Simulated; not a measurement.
MgSe (rock salt)

```yaml
crystal:
  lattice:
    - [0.00000, 5.50839, 5.50839]
    - [2.75420, 2.75420, 5.50839]
    - [2.75420, 2.75420, 0.00000]
  atoms:
    - { symbol: Se, position: [0.00000, 0.00000, 0.00000] }
    - { symbol: Se, position: [0.50000, 0.00000, 0.00000] }
    - { symbol: Mg, position: [0.00000, 0.50000, 0.50000] }
    - { symbol: Mg, position: [0.50000, 0.50000, 0.50000] }
```

The atoms are displaced by Q × the pattern below (from a DFPT mode at X = (0.5, 0.5, 0.0), largest move 1; Q in Å), at fixed cell. (q is in reciprocal vectors of the primitive cell; the cell shown is doubled to hold the pattern.)

```
atom      x      y       z
----  -----  -----  ------
Se1   0.000  0.000   0.433
Se2   0.000  0.000  -0.433
Mg3   0.000  0.000  -1.000
Mg4   0.000  0.000   1.000
```

Method: PBE (plane waves to 420 eV, PAW, scalar-relativistic). k mesh 10×10×10 (Γ-centred), Fermi-Dirac smearing 0.05 eV. The energy includes the smearing's −TS. MgSe was relaxed with its symmetry unable to fall. The zero of ΔE is the undisplaced structure.

The scan covers Q from -0.180 to 0.180 Å in 13 points.

### Question
Which space group does the distorted structure have?

### Answer
P4/nmm (No. 129), lowered from Fm-3m.

### Question
What is the energy change at Q = 0.180 Å?

### Answer
225.2 meV/cell.

### Question
What harmonic wavenumber does the curvature at Q = 0 give?

### Answer
206 cm⁻¹.

(For displaced atoms, the force is minus the slope of the energy, and its curvature is a force constant, which sets phonon frequencies.)
